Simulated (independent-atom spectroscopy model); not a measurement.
Microprobe k-ratios of CaPd₅

Material: CaPd₅, density 9.803 g/cm³ (from a cell in the Crystallography Open Database). Simulated microprobe data: single-scattering Monte Carlo (8000 tracks, Dirac elastic cross sections, Joy-Luo stopping), k-ratios against notional pure-element standards, absorption on the way out, no fluorescence or Coster-Kronig feeding. H to Be give no line.

Beam 10 keV at normal incidence, take-off angle 40°.

```tsv
line	mass share (%)	k-ratio	k / mass fraction	escaping fraction	mean depth (nm)
Ca Kα	7.0	0.0769	1.10	0.86	74
Pd Lα	93.0	0.909	0.98	0.94	80
```

Run: 0.31 s of CPU time on 1 thread of Intel(R) Xeon(R) Processor @ 2.60GHz (shared host), peak memory 0.87 GiB. The time includes the standards where they had not yet been cached.
